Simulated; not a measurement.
# LaThN2

Level of theory: DFT, PBEsol, scalar-relativistic, no spin polarisation; plane waves to 420 eV with PAW datasets, Γ-centred 10×10×10 mesh, 0.05 eV Gaussian smearing; PAW files: the program's generated set soft_2.

```
La N Th
1.0
     1.83316    1.05838    5.99306
    -1.83316    1.05838    5.99306
     0.00000   -2.11675    5.99306
La N Th
1 2 1
Direct
  0.00000 0.00000 0.00000
  0.75793 0.75793 0.75793
  0.24207 0.24207 0.24207
  0.50000 0.50000 0.50000
```

The chain of runs began from a structure of the Materials Project database, expanded in volume; all values here are this work's own. Such entries can be computed or ordered models and not known phases.

Cell and atoms are those of this level's equilibrium.

Path: Γ–T–H2 | H0–L–Γ–S0 | S2–F–Γ, with Γ = (0.000, 0.000, 0.000), T = (0.500, 0.500, 0.500), H2 = (0.813, 0.187, 0.500), H0 = (0.500, -0.187, 0.187), L = (0.500, 0.000, 0.000), S0 = (0.344, -0.344, 0.000), S2 = (0.656, 0.000, 0.344), F = (0.500, 0.000, 0.500) in reciprocal vectors of the calculation's cell.

**Question.** Is it a metal or an insulator, and if it has a gap, where are the band edges on this path?

**Answer.** A metal: bands cross the Fermi level.

Bands as a text map, energy in eV from the Fermi level (dashes), each leg drawn with the same width:
```
  2.86 |   * *************************   *******************   
  2.57 |*****    *********** ****************  ****************
  2.29 |** ********         **   * ********  *****  **** **  **
  2.00 | **  ****     ***  *      ****  ***** *   ****  *  * * 
  1.71 |*****            **         ***** *   *****         ***
  1.43 |**   ***         *         *  ***********        *  ***
  1.14 | *      *     ******      *     *   ***           *  * 
  0.86 |  **            *   **   *   *   *  *  **          **  
  0.57 |    **   *   ***   *  ***   *     **               *   
  0.29 |      *** * **      *      *             *             
  0.00 |---------****--------******----------------------------
 -0.29 |                                          *       *    
 -0.57 |                                           *           
 -0.86 |                                            **** *     
 -1.14 |                                          ** *  *      
 -1.43 |                ***      **         ******    ****     
 -1.71 |              ** * *                **      *****      
 -2.00 |**        ** **** *** ***  * ***** * ****  ***  ***   *
 -2.29 | ****    *****    *************  ****  *****     ** ** 
 -2.57 |   * ** *   *********** ******   **      **        *   
 -2.86 |    *  * *******       ***        *   *****       ***  
 -3.14 |     *  *** **        *  ***       *     ****     ***  
 -3.43 |    *****  *******  **    * **   ** *****   **  ** **  
 -3.71 |****   *****  ************ * ****  *  ***     ***  * **
 -4.00 |      * ***               **      ** *   **       *    
 -4.29 |     *                      *       *      *        *  
 -4.57 |   **                        *   *          *    *   * 
 -4.86 |***                           ***            ****     *
        Γ      T      HH       L       Γ       SS      F      Γ
```

With 33 valence electrons in the calculation's cell and no magnetic order, the bands, two electrons each, can't all be full or empty: band theory demands a metal. (Only strong correlation, outside this picture, could make a Mott insulator of it.) A formal count (La³⁺, N³⁻, Th⁴⁺) leaves 1 electron a formula unit beyond the anions' closed shells. It goes into the bands above the anion p states, which fits the metal found.

No spin–orbit coupling, a notable omission for heavy elements. Spin polarisation wasn't tried.

Time and hardware: the PBEsol single point behind this (4 atoms in its input) took 16 s on 4 threads (processor not recorded). The command was `dft run input.yaml --threads 4 --pin off --max-ram 4096MiB --backend cpu --events-out ev --progress --plain --runs-dir out`. The program was a development build.
